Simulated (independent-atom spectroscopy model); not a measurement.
## Ion backscattering of BaCaNdBiO₆

Material: BaCaNdBiO₆, density 6.401 g/cm³ (from a DFT-relaxed cell). Calculated for a thin film: kinematic factor at the mean atomic weight, Rutherford cross section in the laboratory frame with L'Ecuyer screening, area = atoms × cross section. Energy loss, isotope splitting and nuclear resonances are left out, resolution is ideal, and atoms about as light as the ion give no peak.

Conditions: 0.2 MeV ¹H ions, scattering angle 120°.

| energy (keV) | assignment | relative intensity | kinematic factor | cross section (b/sr) |
| --- | --- | --- | --- | --- |
| 165.5 | O | 6.1 | 0.8277 | 3.65 |
| 185.5 | Ca | 6.3 | 0.9274 | 22.7 |
| 195.6 | Ba | 47.3 | 0.9782 | 171 |
| 195.9 | Nd | 54.0 | 0.9793 | 195 |
| 197.1 | Bi | 100.0 | 0.9856 | 361 |
